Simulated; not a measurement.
# TiGe8Mo3 and its competing phases

Theory: DFT PBE, scalar-relativistic, plane waves, PAW. All cells share a 420 eV cutoff and Γ-centred k meshes spaced at most about 0.3 Å⁻¹ (about 0.25 or finer for metals, 2π included). No spin polarisation.

Energies over the elements count from the elements' standard structures at the same level, with no fitted energy shifts.

All energies are static (0 K, no zero-point motion).

The competitors are the elements and 12 reference phases of this chemical system (from databases or known types, among them Ge2Mo, Ge3Mo5, GeMo3, Ti3Ge, Ti5Ge3, Ti5Ge4, Ti6Ge5, TiGe), relaxed at the same level; other known phases may be missing.

The candidate was reached from: Ti/Mo ordered on a cell of TiGe2.

```
Ti Ge Mo
1.0
     4.36000   -4.40424    0.00000
     4.36000    4.40424    0.00000
     0.00000    0.00000    4.90384
Ti Ge Mo
1 8 3
Direct
  0.00000 0.00000 0.50000
  0.83951 0.83951 0.00000
  0.33903 0.33903 0.50000
  0.66379 0.16289 0.24870
  0.16289 0.66379 0.75130
  0.33621 0.83711 0.24870
  0.83711 0.33621 0.75130
  0.16049 0.16049 0.00000
  0.66097 0.66097 0.50000
  0.50000 0.50000 0.00000
  0.00000 0.50000 0.26717
  0.50000 0.00000 0.73283
```

Question: Into what would it decompose?

Answer: Its formation energy is -0.141 eV/atom. The lowest competing mixture at this composition is this:

```csv
phase,space group,source,share of atoms,ΔE_f (eV/atom)
Ge2Mo,Pnma (No. 62),COD,0.7500,-0.162
TiGe2,Fddd (No. 70),COD,0.2500,-0.424
```

The mixture lies at -0.227 eV/atom, and the candidate lies 86 meV/atom above it. The candidate matches no cell in the subsets of the Crystallography Open Database and the Materials Project at hand. It is metastable at best. Whether it is a true minimum wasn't tested by phonons. It holds Ge–Ge chains (shortest 2.59 Å).
